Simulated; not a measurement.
# HoSi2O: competing structures

Computed with DFT PBE, scalar-relativistic, plane waves, PAW, and for the lanthanide a 4f-in-core norm-conserving potential. All cells share a 690 eV cutoff and Γ-centred k meshes spaced at most about 0.3 Å⁻¹ (about 0.25 or finer for metals, 2π included). No spin polarisation.

Energies over the elements count from the elements' standard structures at the same level (O₂ as a molecule), with no fitted energy shifts.

Temperature and zero-point effects are left out. The comparison covers the computed candidates alone. In P6/mmm, Cmmm, P4/mmm, P-4m2 an odd number of valence electrons (the lanthanide is held trivalent, its 4f shell in the core) allows no gap without spin; another valence of the lanthanide, a larger cell or a magnetic state could open one.

Invented guesses were relaxed alike, and ends that match in structure were merged. ΔE counts from the first row. Coordination counts Ho or Si atoms around O (for each partner element, those within 1.25 times its shortest distance or 1.15 times the sum of covalent radii, where it is the nearest in units of that sum or under 1.3; a plus sign parts groups by distance over the sum of covalent radii). The ends were matched against large subsets of the Crystallography Open Database and the Materials Project, so a missing match doesn't prove that a structure is unreported.

```csv
#,reached from,type and space group,atoms,Å³/atom,coordination,ΔE (meV/atom),gap on mesh (eV),in databases
1,random cell,P6/mmm (No. 191),4,17.3,O 2,0,0.00,no match
2,ZrTi2O type (Cmmm),Cmmm (No. 65),4,21.8,O 2,104,0.00,no match
3,DyCuAs2 type (P4/nmm),P4/nmm (No. 129),8,16.4,O 4,132,0.00,no match
4,random cell,P4/mmm (No. 123),4,19.7,O 2+4,260,0.00,no match
5,ZnGeP2 type (P-4m2),P-4m2 (No. 115),4,16.6,O 4,381,0.00,no match
```

The lowest: Space group P6/mmm (No. 191), hexagonal, a = 4.311 Å, c = 4.307 Å. Ho has 2 O at 2.15 Å and 12 Si at 3.29 Å; around Si lie 3 Si at 2.49 Å, 3 O at 2.49 Å and 6 Ho at 3.29 Å; around O lie 2 Ho at 2.15 Å and 6 Si at 2.49 Å. Its energy over the elements is −0.76 eV/atom. A negative formation energy is needed for stability but isn't enough: competing phases decide. An observed structure of this formula, if there is one, may be missing.

Space group P6/mmm (No. 191). a = 4.311 Å, b = 4.311 Å, c = 4.307 Å, α = 90.00°, β = 90.00°, γ = 120.00°
| atom | site | symmetry | x | y | z |
| --- | --- | --- | --- | --- | --- |
| Ho | 1a | 6/mmm | 0.0000 | 0.0000 | 0.0000 |
| Si | 2d | -6m2 | 0.3333 | 0.6667 | 0.5000 |
| O | 1b | 6/mmm | 0.0000 | 0.0000 | 0.5000 |

The second: Space group Cmmm (No. 65), orthorhombic, a = 4.086 Å, b = 12.935 Å, c = 3.306 Å. Ho is surrounded by 2 O at 2.04 Å and 4 Si at 3.09 Å; Si is surrounded by 2 Si at 2.39 Å and 2 Ho at 3.09 Å; O has 2 Ho at 2.04 Å. Counting Ho or Si atoms around O, the first and the second both have O 2. The first holds Si–Si nets (shortest 2.49 Å); the second holds Si–Si chains (shortest 2.39 Å). Cells relaxed within their symmetry can be saddle points. Some structure types and database cells were kept out of the candidates from the start, so a known form may be missing.

The lanthanide is trivalent by construction, without f bands, f moments or other valences. The reference runs of the other elements, and any phases without the lanthanide, used 420 eV, which shifts energies against them by under 10 meV/atom. The lanthanide's reference is the lowest of its hcp, dhcp and fcc cells.
